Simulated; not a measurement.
# BP: zone-centre modes at 5 GPa

Method: DFT PBE, scalar-relativistic, plane waves, PAW. Cutoff 420 eV, 12×12×6 k-points (Γ-centred), fixed occupations. No spin polarisation. Phonons by linear response, acoustic sum rule imposed.

The cell, relaxed at 5 GPa:
```
CELL_PARAMETERS angstrom
3.16845 0.00000 0.00000
-1.58422 2.74396 0.00000
0.00000 0.00000 5.25556
ATOMIC_POSITIONS crystal
B 0.66667 0.33333 0.50048
B 0.33333 0.66667 0.00048
P 0.66667 0.33333 0.87452
P 0.33333 0.66667 0.37452
```

Other phases may be more stable at this pressure. The run warned that the force constants aren't converged on this k mesh, so the frequencies and all that is formed from them are rough. 

**Question.** Give the high-frequency dielectric tensor ε∞.

**Answer.**
```
8.93 0.00 0.00
0.00 8.93 0.00
0.00 0.00 9.43
```

**Question.** Give the Born effective charges.

**Answer.**
```csv
atom,Z*xx,Z*yy,Z*zz,mean
B (atom 1),-0.61,-0.61,-0.61,-0.61
P (atom 3),0.61,0.61,0.61,0.61
```

**Question.** How large is the static dielectric tensor with the ions free to move, and what share of it is ionic?

**Answer.**
```
9.1 0.0 0.0
0.0 9.1 0.0
0.0 0.0 9.6
```
The ions give 2 % of its trace.

This wurtzite form isn't the usual stable structure of the compound at low pressure.

Cost: 1 run of about 0.92 core-minutes, on AMD EPYC 9R45 (Zen 5) (shared hosts).